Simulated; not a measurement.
MgO (rock salt)

```
CELL_PARAMETERS angstrom
      0.00000     2.10707     2.10707
      2.10707     0.00000     2.10707
      2.10707     2.10707     0.00000
ATOMIC_POSITIONS crystal
  Mg 0.00000 0.00000 0.00000
  O  0.50000 0.50000 0.50000
```

E(V) scan at fixed shape, V₀ the volume above. Symmetry pins the atoms to their sites.

Computed with PBEsol (plane waves to 420 eV, PAW, scalar-relativistic). k mesh 13×13×13 (Γ-centred), Fermi-Dirac smearing 0.05 eV. E stands for the smeared free energy. Compression counts positive. MgO was relaxed with its symmetry unable to fall. The relaxation of MgO began in Pnma and ended in this group. The zero of ΔE is the relaxed starting cell.

```tsv
V (Å³/atom)	ΔE (meV/atom)
8.419	55.0
8.606	34.0
8.794	18.4
8.981	7.9
9.168	1.9
9.355	0.0
9.542	1.8
9.729	6.9
9.916	15.0
10.103	25.8
10.290	withheld
```

Task: Fit a third-order Birch-Murnaghan form (E₀, V₀, B₀, B₀′ free) to the given rows and predict ΔE at V = 10.290.

Result: Least squares on the 10 given rows: ΔE = E₀ + (9V₀B₀/16)·y²·[2 + (B₀′ − 4)y], y = (V₀/V)^(2/3) − 1, with V₀ = 9.355 Å³/atom, B₀ = 157.5 GPa (160.2 GPa = 1 eV/Å³; the term in eV is multiplied by 1000), B₀′ = 4.05, E₀ = 0.02 meV/atom; root-mean-square residual 0.03 meV/atom. At 10.290 the fit gives 39.1 meV/atom; the calculation gives 39.1 meV/atom, the same to the digits shown. For the pressure the fit gives -12.4 GPa against the computed -12.3 GPa.

(A scan under strain: stresses follow from slopes of the energy per volume, elastic moduli from its curvatures.)
